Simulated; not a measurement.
CaZrN$_{2}$:
Space group R-3m, hexagonal axes (No. 166); a = b = 3.286 Å, c = 16.667 Å, α = β = 90.00°, γ = 120.00°

```
atom  site  symmetry       x       y       z
----  ----  --------  ------  ------  ------
Ca      3a       -3m  0.0000  0.0000  0.0000
Zr      3b       -3m  0.0000  0.0000  0.5000
N       6c        3m  0.0000  0.0000  0.2385
```
(The calculation used a cell of 4 atoms; values per cell refer to that cell.)

Relaxed at zero pressure with plane-wave PAW PBEsol.

Q: The volume is lowered by 6 % and shape and atoms relax at that volume. What pressure results, and how do the axes share the change?

A: 12.4 GPa; a -1.9 %, b -1.9 %, c -2.2 %; the energy rises by 28 meV/atom.

Q: The gap sampled on the k-mesh is 0.37 eV before. And after?

A: 0.25 eV.

Q: Give the new structure.

A: 
Space group R-3m, hexagonal axes (No. 166); a = 3.2221 Å, b = 3.2221 Å, c = 16.2949 Å, α = 90.00°, β = 90.00°, γ = 120.00°

| atom | site | symmetry | x | y | z |
|---|---|---|---|---|---|
| Ca | 3a | -3m | 0.0000 | 0.0000 | 0.0000 |
| Zr | 3b | -3m | 0.0000 | 0.0000 | 0.5000 |
| N | 6c | 3m | 0.0000 | 0.0000 | 0.2397 |

The phase is kept; no other phase was compared at this pressure.

The workflow started from a Materials Project entry (that database holds measured and hypothetical structures alike); the Crystallography Open Database copy checked does not list it. Its standing as an ambient phase is unchecked. The PBEsol relaxation kept the symmetry of its start; of distortions, only those at the zone centre were tested. No spin polarisation was allowed. Scalar-relativistic: spin–orbit coupling is off unless named, which matters more the heavier the elements.

Potentials: the later of the program's two PAW sets.
